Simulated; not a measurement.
Input:

Input:
```yaml
crystal:
  lattice:
    - [8.6370486692, 0.0, 0.0]
    - [0.0, 5.1951087341, 0.0]
    - [-5.6514365468, 0.0, 11.9129340915]
  atoms:
    - { symbol: Cu, position: [0.8131631068, 0.8555895322, 0.250411387] }
    - { symbol: Cu, position: [0.1868368932, 0.1444104678, 0.749588613] }
    - { symbol: Cu, position: [0.1868368932, 0.3555895322, 0.249588613] }
    - { symbol: Cu, position: [0.8131631068, 0.6444104678, 0.750411387] }
    - { symbol: Te, position: [0.7140750471, 0.5154267338, 0.3489500795] }
    - { symbol: Te, position: [0.2859249529, 0.4845732662, 0.6510499205] }
    - { symbol: Te, position: [0.2859249529, 0.0154267338, 0.1510499205] }
    - { symbol: Te, position: [0.7140750471, 0.9845732662, 0.8489500795] }
    - { symbol: Te, position: [0.4139587823, 0.6974883057, 0.3465050776] }
    - { symbol: Te, position: [0.5860412177, 0.3025116943, 0.6534949224] }
    - { symbol: Te, position: [0.5860412177, 0.1974883057, 0.1534949224] }
    - { symbol: Te, position: [0.4139587823, 0.8025116943, 0.8465050776] }
    - { symbol: I, position: [0.0914322365, 0.1067340773, 0.3863468177] }
    - { symbol: I, position: [0.9085677635, 0.8932659227, 0.6136531823] }
    - { symbol: I, position: [0.9085677635, 0.6067340773, 0.1136531823] }
    - { symbol: I, position: [0.0914322365, 0.3932659227, 0.8863468177] }
kpoints:
  mp_grid: { grid: [4, 6, 3] }
  band_path:
    path:
      - [[0.0, 0.0, 0.0], [0.0, 0.5, 0.0], [0.0, 0.5, 0.5], [0.0, 0.0, 0.5], [0.0, 0.0, 0.0], [-0.5, 0.0, 0.5], [-0.5, 0.5, 0.5], [0.0, 0.5, 0.0], [-0.5, 0.5, 0.0], [-0.5, 0.0, 0.0], [0.0, 0.0, 0.0]]  # Γ-Z-D-B-Γ-A-E-Z-C_2-Y_2-Γ
      - [VBM, CBM]
    npoints: 6
hamiltonian:
  xc: r2scan
  pseudopotentials: { kind: paw }
scf:
  n_extra_bands: 32
  convergence: { dr2_threshold: 0.0000000001 }
  occupations: { method: fixed }
checkpoint: { write: static.run }
output:
  forces: true
  stress: true
  eigenvalues: true
  cutoff_correction: 700 eV
  dos:
    e_range: [-15.0, 12.0]
    de: 0.05
    nscf_kmesh: { grid: [6, 8, 4] }
    projected: { site_lists: { cell: [Cu, I, Te] } }
```

Output (shortened):

```
Pseudopotential: Cu, paw, valence charge 19
Pseudopotential: Te, paw, valence charge 16
Pseudopotential: I, paw, valence charge 17
Functional definition: r2SCAN
Crystal: 16 atoms, lattice volume = 534.538 Å³
Basis set: ecut = 500 eV, 13591 PW (Γ), exchange–correlation on 256×160×400 points (64 copies of the dense FFT grid, shifted against one another)
Bands: 168, of which v1, the nominal top of the filled ones, is band 136 counted from 1 (135 counted from 0)
Symmetry: 4 space group operations
Space group: P21/c (ITA 14), of the structure as read, at distance tolerance 8.1e-5 Å
k-points: 28 of 72
SCF iter   1: F=—  HF=-112598.286303 eV  |F-HF|=—  |Δ(HF+E_count)|=         —  Δρ=1.71e-2  dr2=1.15e0  dr2_τ=1.78e-2  ethr=1.77e-3  ⟨swp⟩=5.0  Hψ=15102  notcnv=0  defer=835
preconditioner: auto → Resta (q_TF=auto, 2.438 Å⁻¹)
SCF iter   2: F=—  HF=-112598.385548 eV  |F-HF|=—  |Δ(HF+E_count)|=   9.92e-2  Δρ=1.67e-2  dr2=9.99e-1  dr2_τ=6.78e-3  ethr=4.21e-4  ⟨swp⟩=2.5  Hψ=9444  notcnv=0  defer=742
SCF iter   3: F=—  HF=-112598.169638 eV  |F-HF|=—  |Δ(HF+E_count)|=   2.16e-1  Δρ=3.04e-3  dr2=4.89e-2  dr2_τ=3.61e-4  ethr=3.67e-4  ⟨swp⟩=2.0  Hψ=5207  notcnv=0  defer=804
SCF iter   4: F=—  HF=-112598.165314 eV  |F-HF|=—  |Δ(HF+E_count)|=   4.32e-3  Δρ=1.21e-3  dr2=7.58e-3  dr2_τ=3.40e-5  ethr=1.80e-5  ⟨swp⟩=2.9  Hψ=6830  notcnv=0  defer=840
SCF iter   5: F=—  HF=-112598.165283 eV  |F-HF|=—  |Δ(HF+E_count)|=   3.07e-5  Δρ=5.09e-4  dr2=1.35e-3  dr2_τ=8.72e-6  ethr=2.79e-6  ⟨swp⟩=2.0  Hψ=5175  notcnv=0  defer=840
SCF iter   6: F=—  HF=-112598.165333 eV  |F-HF|=—  |Δ(HF+E_count)|=   4.95e-5  Δρ=6.22e-5  dr2=2.47e-5  dr2_τ=4.09e-7  ethr=4.96e-7  ⟨swp⟩=2.0  Hψ=5427  notcnv=0  defer=839
SCF iter   7: F=—  HF=-112598.165326 eV  |F-HF|=—  |Δ(HF+E_count)|=   6.77e-6  Δρ=4.49e-5  dr2=1.11e-5  dr2_τ=8.38e-8  ethr=9.10e-9  ⟨swp⟩=2.6  Hψ=7335  notcnv=0  defer=709
SCF iter   8: F=—  HF=-112598.165214 eV  |F-HF|=—  |Δ(HF+E_count)|=   1.12e-4  Δρ=5.79e-6  dr2=2.36e-7  dr2_τ=6.93e-9  ethr=4.10e-9  ⟨swp⟩=2.0  Hψ=5376  notcnv=0  defer=703
SCF iter  13: F=-112598.165214 eV  HF=-112598.165214 eV  |F-HF|=1.46e-11  |Δ(HF+E_count)|=  5.82e-11  Δρ=5.10e-8  dr2=1.66e-11  dr2_τ=2.43e-13  ethr=1.00e-12  ⟨swp⟩=16.9  Hψ=28768  notcnv=0
SCF 1 converged in 13 iterations: F = -112598.165214 eV  dr2 = 1.66e-11
NSCF: frozen V_eff on 80 k-points
NSCF: frozen V_eff on 80 k-points
NSCF: frozen V_eff on 80 k-points
NSCF: frozen V_eff on 80 k-points
NSCF: frozen V_eff on 80 k-points
NSCF: frozen V_eff on 62 k-points
NSCF: frozen V_eff on 22 k-points
NSCF: frozen V_eff on 80 k-points
NSCF: frozen V_eff on 7 k-points
NSCF: frozen V_eff on 47 k-points
NSCF: frozen V_eff on 18 k-points
NSCF: frozen V_eff on 5 k-points
NSCF: frozen V_eff on 5 k-points
NSCF: frozen V_eff on 13 k-points
NSCF: frozen V_eff on 5 k-points
NSCF: frozen V_eff on 13 k-points
NSCF: frozen V_eff on 5 k-points
NSCF: frozen V_eff on 5 k-points
NSCF: frozen V_eff on 6 k-points
NSCF: frozen V_eff on 68 k-points
NSCF: frozen V_eff on 70 k-points
SCF converged after 13 iterations
Free energy (F): -112598.165214 eV
Harris-Foulkes:  -112598.165214 eV  (|F-HF|=1.46e-11)
Internal energy: -112598.165214 eV  (E = F + TS)
E sigma→0 (E₀):  -112598.165214 eV
Estimated correction to a cutoff of 700 eV: -0.015432 eV
Fermi energy:    6.681689 eV
--- Per-component energies (eV) ---
  E_band       = -6155.280052
  E_kinetic    = 3389.517120
  E_local      = -45739.147787  (includes V_loc(G=0)·N_el)
  E_nonlocal   = -1226.305132
  E_hartree    = 23050.045761
  E_xc         = -1728.568854
  E_vxc        = -1933.436561  (∫ρ·V_xc dr)
  E_paw        = -63592.532291  (= ΣΔE_a)
  E_vpaw       = -6867.880369  (= ΣTr[D̂ρ^β])
  E_aug_tail   = 0.000175  (compensation charges beyond the density's cutoff)
  E_vtau       = 121.880325  (kinetic-family band-sum trace: ∫τ·v_τ [+ j·A + Jᵃ·Aᵃ] dr)
  E_ewald      = -26752.540828
  E_core_change = 1.366624  (= ΣΔE_core)
  E_smearing   =  0.000000  (= −TS)
  E_closure    =  0.000000  (closes the sum)
  Σ components = -112598.165214   (vs F -112598.165214, Δ=0.00e0)
  [band-id]    e_kinetic+e_local+e_nonlocal+2·e_hartree+e_vxc+e_vpaw+e_augmentation_tail+e_vtau = -6155.280709   (vs E_band -6155.280052, Δ=-6.57e-4)
--- Forces (eV/Å), atoms counted from 1 ---
  atom   1  Cu     0.00098715    -0.00033076     0.00117725
  atom   2  Cu    -0.00098715     0.00033076    -0.00117725
  atom   3  Cu    -0.00098715    -0.00033076    -0.00117725
  atom   4  Cu     0.00098715     0.00033076     0.00117725
  atom   5  Te     0.00051633     0.00110916    -0.00016785
  atom   6  Te    -0.00051633    -0.00110916     0.00016785
  atom   7  Te    -0.00051633     0.00110916     0.00016785
  atom   8  Te     0.00051633    -0.00110916    -0.00016785
  atom   9  Te     0.00128867    -0.00041687     0.00035774
  atom  10  Te    -0.00128867     0.00041687    -0.00035774
  atom  11  Te    -0.00128867    -0.00041687    -0.00035774
  atom  12  Te     0.00128867     0.00041687     0.00035774
  atom  13  I     -0.00048200    -0.00065676    -0.00127744
  atom  14  I      0.00048200     0.00065676     0.00127744
  atom  15  I      0.00048200    -0.00065676     0.00127744
  atom  16  I     -0.00048200     0.00065676    -0.00127744
  max |Σ_I F_I| component: 8.67e-19 eV/Å
--- Stress (GPa, compression-positive) ---
       -0.000001       0.000000      -0.001974
        0.000000      -0.005018       0.000000
       -0.001974       0.000000      -0.003153
  P = ⅓ Tr σ = -0.0027 GPa (-0.027 kbar)
--- Band table (eV; the first three rows and the last of 28) ---
  k-point 0: bands = ["-108.4765", "-108.4765", "-108.4765", "-108.4765", "-64.4061", "-64.4061", "-64.4061", "-64.4061", "-64.3098", "-64.3098", "-64.3098", "-64.3098", "-64.2646", "-64.2646", "-64.2646", "-64.2646", "-38.7018", "-38.7015", "-38.7015", …
  k-point 1: bands = ["-108.4765", "-108.4765", "-108.4765", "-108.4765", "-64.4061", "-64.4061", "-64.4061", "-64.4061", "-64.3098", "-64.3098", "-64.3098", "-64.3098", "-64.2646", "-64.2646", "-64.2646", "-64.2646", "-38.7018", "-38.7016", "-38.7013", …
  k-point 2: bands = ["-108.4765", "-108.4765", "-108.4765", "-108.4765", "-64.4061", "-64.4061", "-64.4061", "-64.4061", "-64.3098", "-64.3098", "-64.3098", "-64.3098", "-64.2646", "-64.2646", "-64.2646", "-64.2646", "-38.7018", "-38.7015", "-38.7015", …
  k-point 27: bands = ["-108.4765", "-108.4765", "-108.4765", "-108.4765", "-64.4061", "-64.4061", "-64.4061", "-64.4061", "-64.3098", "-64.3098", "-64.3098", "-64.3098", "-64.2646", "-64.2646", "-64.2646", "-64.2646", "-38.7016", "-38.7016", "-38.7013", …
```

Cost: very roughly 60 core-minutes on shared cores.

Space group P2_1/c. The workflow started from a Materials Project entry (that database holds measured and hypothetical structures alike); the Crystallography Open Database files this formula in space group No. 14, but the cells were not matched. Its standing as an ambient phase is unchecked. Symmetry was held in the r²SCAN relaxation; its stability against distortions is not shown here. No spin polarisation was allowed. A crystal of weakly bound layers computed without a dispersion correction: the cell and the soft elastic constants depend strongly on that. Spin–orbit coupling is left out wherever it is not named.

Potentials: the later of the program's two PAW sets.

The program is a plane-wave DFT code.
